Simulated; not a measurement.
Input:

Ce2SeO2:
```cif
data_Ce2O2Se
_chemical_formula_sum 'Ce2 Se1 O2'
_space_group_name_H-M_alt 'P 1'
_space_group_IT_number 1
_cell_length_a 4.02614
_cell_length_b 4.02614
_cell_length_c 7.10753
_cell_angle_alpha 90.000
_cell_angle_beta 90.000
_cell_angle_gamma 120.000
loop_
_space_group_symop_operation_xyz
  'x, y, z'
loop_
_atom_site_label
_atom_site_type_symbol
_atom_site_fract_x
_atom_site_fract_y
_atom_site_fract_z
_atom_site_occupancy
Ce1 Ce 0.33333 0.66667 0.21050 1
Ce2 Ce 0.66667 0.33333 0.78950 1
Se1 Se 0.00000 0.00000 0.50000 1
O1 O 0.33333 0.66667 0.87540 1
O2 O 0.66667 0.33333 0.12460 1
```
The run started spin-polarised and ended ferromagnetic.

This is the r²SCAN-relaxed structure.

Question: All from r²SCAN (plane waves, PAW), unless another level is named. Predict the valence-band maximum.

Answer: at Γ.

Question: Next, the weight of the valence-edge state by species (Voronoi cells)?

Answer: Ce 89 %, O 9 %, Se 2 %.

Question: And the conduction-band minimum?

Answer: at K (2 equivalent valleys).

Space group P-3m1. The workflow started from a Materials Project entry (that database holds measured and hypothetical structures alike); the Crystallography Open Database copy checked does not list it. Its standing as an ambient phase is unchecked. The cell was relaxed with r²SCAN under the symmetry of its start; its stability against distortions is not shown here. Magnetic state: ferromagnetic, the only order run, not a proven ground state. Caveat: open 4f shells can settle in a state that is not the lowest. Other orbital occupations within this spin state were not tried. No Hubbard U is applied. Point labels and valley counts follow the cell and symmetry of the run. Spin–orbit coupling is left out wherever it is not named.

Potentials: the later of the program's two PAW sets.
